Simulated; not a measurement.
A run. Input:

Input:
```yaml
crystal:
  lattice:
    - [3.9498949378, 0.0, 0.0]
    - [0.0, 3.9498949378, 0.0]
    - [0.0, 0.0, 3.9498949378]
  atoms:
    - { symbol: Nb, position: [0.0, 0.0, 0.0] }
    - { symbol: Ag, position: [0.5, 0.5, 0.5] }
    - { symbol: O, position: [0.5, 0.0, 0.0] }
    - { symbol: O, position: [0.0, 0.5, 0.0] }
    - { symbol: O, position: [0.0, 0.0, 0.5] }
kpoints:
  mp_grid: { grid: [7, 7, 7] }
  band_path:
    path:
      - [[0.0, 0.0, 0.0], [0.0, 0.5, 0.0], [0.5, 0.5, 0.0], [0.0, 0.0, 0.0], [0.5, 0.5, 0.5], [0.0, 0.5, 0.0]]  # Γ-X-M-Γ-R-X
      - [[0.5, 0.5, 0.5], [0.5, 0.5, 0.0]]  # R-M
      - [VBM, CBM]
    npoints: 18
basis: { xc_grid: 2 }
hamiltonian:
  xc: pbesol
  pseudopotentials: { kind: paw }
scf:
  n_extra_bands: 10
  convergence: { dr2_threshold: 0.0000000001 }
  occupations: { method: fixed }
checkpoint: { write: static.run }
output:
  forces: true
  stress: true
  eigenvalues: true
  cutoff_correction: 700 eV
  dos:
    e_range: [-15.0, 12.0]
    de: 0.05
    nscf_kmesh: { grid: [11, 11, 11] }
    projected: { site_lists: { cell: [Ag, Nb, O] } }
```

Output (shortened):

```
Pseudopotential: Nb, paw, valence charge 13
Pseudopotential: Ag, paw, valence charge 19
Pseudopotential: O, paw, valence charge 6
Functional definition: PBEsol
Crystal: 5 atoms, lattice volume = 61.625 Å³
Basis set: ecut = 420 eV, 1213 PW (Γ), exchange–correlation on 54×54×54 points (8 copies of the dense FFT grid, shifted against one another)
Bands: 35, of which v1, the nominal top of the filled ones, is band 25 counted from 1 (24 counted from 0)
Symmetry: 48 space group operations
Space group: Pm-3m (ITA 221), of the structure as read, at distance tolerance 3.9e-5 Å
k-points: 20 of 343
SCF iter   1: F=—  HF=-13701.780493 eV  |F-HF|=—  |Δ(HF+E_count)|=         —  Δρ=1.65e-2  dr2=1.40e-1  ethr=1.77e-3  ⟨swp⟩=4.2  Hψ=2335  notcnv=0  defer=130
preconditioner: auto → Resta (q_TF=auto, 2.635 Å⁻¹)
SCF iter   2: F=—  HF=-13701.750768 eV  |F-HF|=—  |Δ(HF+E_count)|=   2.97e-2  Δρ=4.52e-3  dr2=1.26e-2  ethr=2.80e-4  ⟨swp⟩=2.1  Hψ=1102  notcnv=0  defer=148
SCF iter   3: F=—  HF=-13701.748456 eV  |F-HF|=—  |Δ(HF+E_count)|=   2.31e-3  Δρ=1.66e-3  dr2=1.82e-3  ethr=2.53e-5  ⟨swp⟩=2.2  Hψ=972  notcnv=0  defer=153
SCF iter   4: F=—  HF=-13701.748095 eV  |F-HF|=—  |Δ(HF+E_count)|=   3.61e-4  Δρ=4.64e-4  dr2=1.15e-4  ethr=3.64e-6  ⟨swp⟩=2.1  Hψ=1080  notcnv=0  defer=154
SCF iter   5: F=—  HF=-13701.748097 eV  |F-HF|=—  |Δ(HF+E_count)|=   2.47e-6  Δρ=1.47e-4  dr2=1.21e-5  ethr=2.30e-7  ⟨swp⟩=2.1  Hψ=874  notcnv=0  defer=60
SCF iter   6: F=—  HF=-13701.747655 eV  |F-HF|=—  |Δ(HF+E_count)|=   4.43e-4  Δρ=3.02e-5  dr2=5.84e-7  ethr=2.42e-8  ⟨swp⟩=2.1  Hψ=1074  notcnv=0  defer=43
SCF iter   7: F=—  HF=-13701.747645 eV  |F-HF|=—  |Δ(HF+E_count)|=   9.22e-6  Δρ=7.17e-6  dr2=2.37e-8  ethr=1.17e-9  ⟨swp⟩=2.1  Hψ=931  notcnv=0  defer=43
SCF iter   8: F=—  HF=-13701.747645 eV  |F-HF|=—  |Δ(HF+E_count)|=   1.64e-8  Δρ=1.63e-6  dr2=1.18e-9  ethr=4.73e-11  ⟨swp⟩=2.3  Hψ=1083  notcnv=0  defer=43
SCF iter   9: F=-13701.747645 eV  HF=-13701.747645 eV  |F-HF|=1.46e-11  |Δ(HF+E_count)|=  7.71e-10  Δρ=3.21e-7  dr2=3.83e-11  ethr=1.00e-12  ⟨swp⟩=10.4  Hψ=3144  notcnv=0
SCF 1 converged in 9 iterations: F = -13701.747645 eV  dr2 = 3.83e-11
NSCF: frozen V_eff on 20 k-points
NSCF: frozen V_eff on 20 k-points
NSCF: frozen V_eff on 20 k-points
NSCF: frozen V_eff on 20 k-points
NSCF: frozen V_eff on 12 k-points
NSCF: frozen V_eff on 10 k-points
NSCF: frozen V_eff on 10 k-points
NSCF: frozen V_eff on 10 k-points
NSCF: frozen V_eff on 5 k-points
NSCF: frozen V_eff on 129 k-points
NSCF: frozen V_eff on 56 k-points
SCF converged after 9 iterations
Free energy (F): -13701.747645 eV
Harris-Foulkes:  -13701.747645 eV  (|F-HF|=1.46e-11)
Internal energy: -13701.747645 eV  (E = F + TS)
E sigma→0 (E₀):  -13701.747645 eV
Estimated correction to a cutoff of 700 eV: -0.021415 eV
Fermi energy:    10.693996 eV
--- Per-component energies (eV) ---
  E_band       = -420.338948
  E_kinetic    = 1445.699487
  E_local      = -4243.391344  (includes V_loc(G=0)·N_el)
  E_nonlocal   = 347.903903
  E_hartree    = 1691.869037
  E_xc         = -573.791776
  E_vxc        = -723.313163  (∫ρ·V_xc dr)
  E_paw        = -7311.479931  (= ΣΔE_a)
  E_vpaw       = -630.983111  (= ΣTr[D̂ρ^β])
  E_aug_tail   = 0.007470  (compensation charges beyond the density's cutoff)
  E_ewald      = -5059.181802
  E_core_change = 0.617312  (= ΣΔE_core)
  E_smearing   =  0.000000  (= −TS)
  E_closure    =  0.000000  (closes the sum)
  Σ components = -13701.747645   (vs F -13701.747645, Δ=0.00e0)
  [band-id]    e_kinetic+e_local+e_nonlocal+2·e_hartree+e_vxc+e_vpaw+e_augmentation_tail = -420.338686   (vs E_band -420.338948, Δ=2.62e-4)
--- Forces (eV/Å), atoms counted from 1 ---
  atom   1  Nb     0.00000000     0.00000000     0.00000000
  atom   2  Ag     0.00000000     0.00000000     0.00000000
  atom   3  O      0.00000000     0.00000000     0.00000000
  atom   4  O      0.00000000     0.00000000     0.00000000
  atom   5  O      0.00000000     0.00000000     0.00000000
  max |Σ_I F_I| component: 0.0 eV/Å
--- Stress (GPa, compression-positive) ---
       -0.006055       0.000000       0.000000
        0.000000      -0.006055       0.000000
        0.000000       0.000000      -0.006055
  P = ⅓ Tr σ = -0.0061 GPa (-0.061 kbar)
--- Band table (eV; the first three rows and the last of 20) ---
  k-point 0: bands = ["-78.1617", "-44.1823", "-41.7303", "-41.7303", "-41.7303", "-20.3445", "-20.3445", "-20.3445", "-6.9412", "-6.3731", "-6.3731", "7.7719", "7.7719", "7.7719", "9.0333", "9.0333", "9.1165", "9.1165", "9.1165", "9.2782", "9.2782", …
  k-point 1: bands = ["-78.1617", "-44.1819", "-41.7305", "-41.7303", "-41.7303", "-20.3756", "-20.3434", "-20.3434", "-6.8591", "-6.3674", "-6.2341", "7.3792", "7.6861", "7.6861", "8.5328", "8.5595", "8.5595", "8.8405", "9.0953", "9.1407", "9.5112", …
  k-point 2: bands = ["-78.1617", "-44.1808", "-41.7310", "-41.7302", "-41.7302", "-20.4442", "-20.3410", "-20.3410", "-6.7509", "-6.3546", "-5.8067", "6.2789", "7.5209", "7.5209", "7.8158", "7.9597", "7.9597", "8.0452", "9.1969", "9.2343", "9.3852", …
  k-point 19: bands = ["-78.1617", "-44.1752", "-41.7313", "-41.7313", "-41.7313", "-20.4852", "-20.4851", "-20.4851", "-5.3345", "-5.3032", "-5.3032", "5.0529", "5.0529", "5.5348", "5.6152", "5.6152", "6.0191", "9.1292", "9.1292", "9.3020", "9.4457", …
```

Cost: about 19 core-seconds (a rough figure) on shared cores.

The workflow started from a Materials Project entry (that database holds measured and hypothetical structures alike); the Crystallography Open Database copy checked does not list it. COD files the formula under space group No. 57, so this cell is another polymorph or a model. Whether it is the stable phase at ambient conditions was not checked. The PBEsol relaxation kept the symmetry of its start. At this level the phase is dynamically unstable (imaginary phonons). The run is not spin-polarised. Spin–orbit coupling is left out wherever it is not named.

Potentials: the later of the program's two PAW sets.

The program is a plane-wave DFT code.
